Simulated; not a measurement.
Input file for the unnamed code:

Unnamed-code input:
```yaml
crystal:
  lattice:
    - [4.5922, 0.0, 0.0]
    - [0.0, 4.5922, 0.0]
    - [0.0, 0.0, 2.9574]
  atoms:
    - { symbol: Ti, position: [0.0, 0.0, 0.0] }
    - { symbol: Ti, position: [0.5, 0.5, 0.5] }
    - { symbol: O, position: [0.30496, 0.30496, 0.0] }
    - { symbol: O, position: [0.80496, 0.19504, 0.5] }
    - { symbol: O, position: [0.19504, 0.80496, 0.5] }
    - { symbol: O, position: [0.69504, 0.69504, 0.0] }
kpoints:
  mp_grid: { grid: [5, 5, 8] }
basis: { xc_grid: 2 }
hamiltonian:
  xc: pbesol
  pseudopotentials: { kind: paw }
scf:
  occupations: { method: gaussian, width: 0.05 }
relax:
  f_tol: 0.02
  max_steps: 150
  cell: {}
output: { eigenvalues: true }
```

Output (shortened):

```
Relaxation: its limit of steps is 150 (relax.max_steps)
Pseudopotentials: kind: paw
Pseudopotential: Ti, paw, valence charge 12
Pseudopotential: O, paw, valence charge 6
Functional definition: PBEsol
Crystal: 6 atoms, lattice volume = 62.367 Å³
Basis set: ecut = 420 eV, 1217 PW (Γ), exchange–correlation on 64×64×40 points (8 copies of the dense FFT grid, shifted against one another)
Bands: 30, of which v1, the nominal top of the filled ones, is band 24 counted from 1 (23 counted from 0)
Symmetry: 16 space group operations
Space group: P42/mnm (ITA 136), of the structure as read, at distance tolerance 4.0e-5 Å
k-points: 30 of 200
PAW frozen core: Ti, regenerated for the run's functional, and the local potential with it
PAW frozen core: O, regenerated for the run's functional, and the local potential with it
Initial wavefunctions: pseudopotential atomic-orbital guess
Eigensolver: davidson
Functional: x = pbesol(κ = 0.804, μ = 0.12345679012345678), c = pbesol(β = 0.046)
all-band conjugate gradients solve this SCF's bands
SCF 1 converged in 7 iterations: F = -7199.603226 eV  dr2 = 3.31e-8
relax step   1: F+E_penalty+E_count = -7199.60322610 eV  Δ(F+E_penalty+E_count) = +0.000e0 eV  max|allowed force component| = 2.224e-2 eV/Å  Δτ_max = 0.0000 Å  P = -1.701 GPa  Ω = 62.367 Å³  (7 SCF iters, dr2 threshold 1.00e-7 eV, accepted)
density extrapolation: transplant  |δρ|_rms = 4.786e-2 e/Å³  SAD shift = 1.237e-2 e/Å³
Crystal: 6 atoms, lattice volume = 62.071 Å³
Basis set: ecut = 420 eV, 1185 PW (Γ), exchange–correlation on 64×64×40 points (8 copies of the dense FFT grid, shifted against one another)
Initial density: handed on by an earlier stage of this run
Initial wavefunctions: those handed on with the density
SCF 2 converged in 5 iterations: F = -7199.608299 eV  dr2 = 2.09e-7
relax step   2: F+E_penalty+E_count = -7199.60829867 eV  Δ(F+E_penalty+E_count) = -5.073e-3 eV  max|allowed force component| = 2.502e-2 eV/Å  Δτ_max = 0.0047 Å  P = -0.465 GPa  Ω = 62.071 Å³  energy of the carried Pulay correction = +1.473e-3 eV  (5 SCF …
density extrapolation: transplant  |δρ|_rms = 4.794e-2 e/Å³  SAD shift = 3.019e-3 e/Å³
Crystal: 6 atoms, lattice volume = 61.964 Å³
SCF 3 converged in 5 iterations: F = -7199.609104 eV  dr2 = 2.69e-8
relax step   3: F+E_penalty+E_count = -7199.60910359 eV  Δ(F+E_penalty+E_count) = -8.049e-4 eV  max|allowed force component| = 4.521e-3 eV/Å  Δτ_max = 0.0010 Å  P = -0.021 GPa  Ω = 61.964 Å³  energy of the carried Pulay correction = +2.011e-3 eV  (5 SCF …
density extrapolation: transplant  |δρ|_rms = 4.802e-2 e/Å³  SAD shift = 3.332e-4 e/Å³
Crystal: 6 atoms, lattice volume = 61.960 Å³
SCF 4 converged in 4 iterations: F = -7199.609125 eV  dr2 = 6.10e-9
relax step   4: F+E_penalty+E_count = -7199.60912526 eV  Δ(F+E_penalty+E_count) = -2.167e-5 eV  max|allowed force component| = 2.014e-3 eV/Å  Δτ_max = 0.0002 Å  P = +0.003 GPa  Ω = 61.960 Å³  energy of the carried Pulay correction = +2.030e-3 eV  (4 SCF …
Crystal: 6 atoms, lattice volume = 61.960 Å³
Initial wavefunctions: pseudopotential atomic-orbital guess (no wavefunctions were taken with the density)
SCF 5 converged in 6 iterations: F = -7199.607332 eV  dr2 = 1.33e-11
relax step   5: F+E_penalty+E_count = -7199.60733220 eV  Δ(F+E_penalty+E_count) = +1.793e-3 eV  max|allowed force component| = 2.017e-3 eV/Å  Δτ_max = 0.0000 Å  P = -0.051 GPa  Ω = 61.960 Å³  stress off target by 1.20e-1 GPa  SCF on the basis re-selected at …
density extrapolation: transplant  |δρ|_rms = 4.803e-2 e/Å³  SAD shift = 3.900e-4 e/Å³
Crystal: 6 atoms, lattice volume = 61.952 Å³
SCF 6 converged in 4 iterations: F = -7199.607378 eV  dr2 = 2.79e-8
relax step   6: F+E_penalty+E_count = -7199.60737789 eV  Δ(F+E_penalty+E_count) = -4.569e-5 eV  max|allowed force component| = 2.505e-5 eV/Å  Δτ_max = 0.0001 Å  P = +0.000 GPa  Ω = 61.952 Å³  energy of the carried Pulay correction = +3.953e-5 eV  (4 SCF …
Crystal: 6 atoms, lattice volume = 61.952 Å³
SCF 7 converged in 5 iterations: F = -7199.607335 eV  dr2 = 3.59e-11
relax step   7: F+E_penalty+E_count = -7199.60733531 eV  Δ(F+E_penalty+E_count) = +4.259e-5 eV  max|allowed force component| = 3.711e-5 eV/Å  Δτ_max = 0.0000 Å  P = +0.000 GPa  Ω = 61.952 Å³  stress off target by 3.73e-3 GPa  SCF on the basis re-selected at …
SCF converged after 5 iterations
Stability not checked: this state was not tested for a lower state beside it, because too few of the mixer's solves of this state at the end of the SCF gave a …
Free energy (F): -7199.607335 eV
Harris-Foulkes:  -7199.607335 eV  (|F-HF|=2.09e-11)
Internal energy: -7199.607335 eV  (E = F + TS)
E sigma→0 (E₀):  -7199.607335 eV
Fermi energy:    10.052409 eV
--- Per-component energies (eV) ---
  E_band       = -388.986392
  E_kinetic    = 1244.333992
  E_local      = -3071.293792  (includes V_loc(G=0)·N_el)
  E_nonlocal   = 200.171264
  E_hartree    = 1166.291990
  E_xc         = -487.099995
  E_vxc        = -620.062154  (∫ρ·V_xc dr)
  E_paw        = -2648.709712  (= ΣΔE_a)
  E_vpaw       = -474.729693  (= ΣTr[D̂ρ^β])
  E_aug_tail   = 0.010070  (compensation charges beyond the density's cutoff)
  E_ewald      = -3603.731074
  E_core_change = 0.419920  (= ΣΔE_core)
  E_smearing   =  0.000000  (= −TS)
  E_closure    = 0.000000  (closes the sum)
  Σ components = -7199.607335   (vs F -7199.607335, Δ=0.00e0)
--- Forces (eV/Å), atoms counted from 1 ---
  atom   1  Ti     0.00000000     0.00000000     0.00000000
  atom   2  Ti     0.00000000     0.00000000     0.00000000
  atom   3  O     -0.00003711    -0.00003711     0.00000000
  atom   4  O     -0.00003711     0.00003711     0.00000000
  atom   5  O      0.00003711    -0.00003711     0.00000000
  atom   6  O      0.00003711     0.00003711     0.00000000
  max |Σ_I F_I| component: 2.17e-18 eV/Å
--- Stress (GPa, compression-positive) ---
        0.001954       0.000000       0.000000
        0.000000       0.001954       0.000000
        0.000000       0.000000      -0.003731
  P = ⅓ Tr σ = 0.0001 GPa (0.001 kbar)
  The stress holds the Pulay correction. Without it, at fixed plane waves, as pw.x and ABINIT print it: P = -0.8010 GPa
  The stress includes an estimate of the error left by incomplete SCF convergence (largest component -0.0001 GPa).
--- Band table (eV; the first three rows and the last of 30) ---
  k-point 0: bands = ["-47.4423", "-47.4240", "-23.8872", "-23.8872", "-23.7114", "-23.7114", "-23.6686", "-23.6321", "-9.0585", "-7.8505", "-7.0776", "-7.0776", "3.2539", "3.6910", "4.0724", "5.2748", "5.2748", "6.5139", "6.5139", "7.1580", "8.4394", …
  k-point 1: bands = ["-47.4350", "-47.4181", "-23.8684", "-23.8684", "-23.7415", "-23.7088", "-23.7078", "-23.7078", "-8.8881", "-7.7522", "-7.1586", "-7.1586", "3.4879", "3.8687", "4.2565", "5.0856", "5.0856", "6.6780", "6.8418", "6.8418", "7.7916", …
  k-point 2: bands = ["-47.4170", "-47.4040", "-23.9132", "-23.8901", "-23.8210", "-23.8210", "-23.7011", "-23.7011", "-8.4478", "-7.5381", "-7.3533", "-7.3533", "4.0834", "4.2983", "4.7944", "4.9461", "4.9461", "5.7542", "6.6269", "7.3228", "7.3228", …
  k-point 29: bands = ["-47.3876", "-47.3876", "-24.1454", "-24.1422", "-23.7364", "-23.7323", "-23.7118", "-23.7113", "-7.8283", "-7.7130", "-7.4109", "-7.2888", "4.0608", "4.3487", "4.5420", "4.7459", "5.4220", "5.7189", "6.3379", "6.4098", "7.6953", …
  band table: 30 of 30 bands, residual norms ≤ 1.0e-3 eV
--- Relaxed structure (5 steps of the walk, 5 accepted, 2 SCFs on fresh bases) ---
  F+E_penalty+E_count = -7199.60733531 eV   max|allowed force component| = 3.711e-5 eV/Å   (the final SCF, on the basis selected at the relaxed cell)
to start a new deck from the relaxed geometry:
  cell:  # Å, volume = 61.9520 Å³
    - [4.591174504573812, 0.0, 0.0]
    - [0.0, 4.591174504573812, 0.0]
    - [0.0, 0.0, 2.9390562507814564]
  atoms:
    - { symbol: Ti, position: [-1.0378406972440655e-19, 0.0, 0.0] }
    - { symbol: Ti, position: [0.5, 0.5, 0.5] }
    - { symbol: O, position: [0.3044401914102026, 0.3044401914102026, 0.0] }
    - { symbol: O, position: [0.8044401914102026, 0.1955598085897974, 0.5] }
    - { symbol: O, position: [0.1955598085897974, 0.8044401914102026, 0.5] }
    - { symbol: O, position: [0.6955598085897975, 0.6955598085897975, 0.0] }
```

Cost: around 14 core-seconds (rough) on shared cores.

Space group P4_2/mnm (rutile). The cell was relaxed with PBEsol under the symmetry of its start. The run is not spin-polarised.

Potentials: the later of the program's two PAW sets.

The unnamed code is a plane-wave DFT program.
